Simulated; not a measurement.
CdF2 (fluorite, space group No. 225) at seven volumes, PBE in a plane-wave PAW code, scaled uniformly. One row is withheld.

```
V (Å³/atom)  P (GPa)  gap on the k-mesh (eV)
-----------  -------  ----------------------
12.490         11.05                    3.29
12.901          6.71                    3.17
13.313             ?                       ?
13.725          0.00                    2.94
14.137         -2.57                    2.84
14.548         -4.73                    2.74
14.960         -6.55                    2.64
```

Q: Fit the shown pressures and predict the withheld one.

A: P = (3/2)B₀(x^(7/2) − x^(5/2))[1 + (3/4)(B′ − 4)(x − 1)] with x = (V₀/V)^(2/3). Least squares on the six rows gives V₀ = 13.725 Å³/atom, B₀ = 93.4 GPa, B′ = 4.79. At V = 13.313, x = 1.0205 and P = 3.06 GPa. The run itself gave 3.06 GPa.

Q: Do the same for the gap.

A: A parabola in y = ln(V/V₀) gives E_g = 2.94 + (-3.6)y + (1)y² eV; at y = -0.0305 that is 3.05 eV. The run gave 3.05 eV.

Space group Fm-3m (fluorite). The cell was relaxed with PBE under the symmetry of its start. Scalar-relativistic: spin–orbit coupling is off unless named, which matters more the heavier the elements.

Potentials: the later of the program's two PAW sets.
